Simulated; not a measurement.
BaTiO3 (cubic perovskite), relaxed and computed with several functionals (plane waves, PAW).

```
functional       a (Å)    gap (eV)  B₀ by P(V) fit (GPa)
----------  ----------  ----------  --------------------
r²SCAN           3.994        2.17                   181
HSE06       (withheld)  (withheld)            (withheld)
PBE              4.019        1.78                   163
```

Q: Fill in the missing entries.

A: 
- HSE06, a (Å): 3.977
- HSE06, gap (eV): 3.25
- HSE06, B₀ by P(V) fit (GPa): 186

Not the usual ambient phase: BaTiO3, cubic perovskite. All cells were relaxed under the symmetry of their starts (and spin orders); stability against distortions was not tested throughout. Rows with no word on spin ran without spin polarisation. Spin–orbit coupling is left out wherever it is not named.

Potentials: the later of the program's two PAW sets.

The program is a plane-wave DFT code.
